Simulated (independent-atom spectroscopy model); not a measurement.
## YIr₂: microprobe k-ratios

Material: YIr₂, density 14.761 g/cm³ (from a cell in the Crystallography Open Database). Simulated microprobe data: single-scattering Monte Carlo (8000 tracks, Dirac elastic cross sections, Joy-Luo stopping), k-ratios against notional pure-element standards, absorption on the way out, no fluorescence or Coster-Kronig feeding. H to Be give no line.

Beam 20 keV at normal incidence, take-off angle 52.5°.

| line | mass share (%) | k-ratio | k / mass fraction | escaping fraction | mean depth (nm) |
| --- | --- | --- | --- | --- | --- |
| Y Lα | 18.8 | 0.191 | 1.02 | 0.70 | 200 |
| Ir Mα | 81.2 | 0.810 | 1.00 | 0.71 | 200 |

Run: 0.59 s of CPU time on 1 thread of Intel(R) Xeon(R) Processor @ 2.60GHz (shared host), peak memory 0.87 GiB. The time includes the standards where they had not yet been cached.
